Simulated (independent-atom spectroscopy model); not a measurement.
# X-ray reflectivity of Co / SrTiO₃ / SiO₂

Model calculation of the specular X-ray reflectivity by Parratt recursion with Névot-Croce roughness and Henke factors; no beam divergence or background; θ is the grazing angle of incidence, not 2θ. Photon energy 8047.8 eV; layers from the top.

| layer | density (g/cm³) | thickness (nm) | roughness of its top (nm) |
| --- | --- | --- | --- |
| Co | 8.75 | 3.15 | 0.24 |
| SrTiO₃ | 4.76 | 2.47 | 0.69 |
| SiO₂ | 2.2 | substrate | 0.52 |

(θ (°), log₁₀ R): (0.100, -0.04), (0.150, -0.06), (0.200, -0.09), (0.250, -0.31), (0.300, -0.47), (0.350, -0.63), (0.400, -0.79), (0.450, -0.96), (0.500, -1.14), (0.550, -1.32), (0.600, -1.50), (0.650, -1.69), (0.700, -1.88), (0.750, -2.07), (0.800, -2.24), (0.850, -2.39), (0.900, -2.52), (0.950, -2.61), (1.000, -2.69), (1.050, -2.77), (1.100, -2.84), (1.150, -2.93), (1.200, -3.03), (1.250, -3.14), (1.300, -3.27), (1.350, -3.42), (1.400, -3.57), (1.450, -3.74), (1.500, -3.88), (1.550, -3.98), (1.600, -4.03), (1.650, -4.03), (1.700, -4.00), (1.750, -3.98), (1.800, -3.96), (1.850, -3.96), (1.900, -3.98), (1.950, -4.01), (2.000, -4.06), (2.050, -4.13), (2.100, -4.21), (2.150, -4.29), (2.200, -4.38), (2.250, -4.47), (2.300, -4.55), (2.350, -4.62), (2.400, -4.67), (2.450, -4.71), (2.500, -4.75), (2.550, -4.77), (2.600, -4.80), (2.650, -4.83), (2.700, -4.87), (2.750, -4.91), (2.800, -4.96), (2.850, -5.02), (2.900, -5.08), (2.950, -5.13), (3.000, -5.19), (3.050, -5.24)

The reflectivity stays below one half from 0.25° on. Away from its ends the grid shows 1 minimum deeper than 0.02 in log₁₀ R, and log₁₀ R is -5.2 at 3.05°.
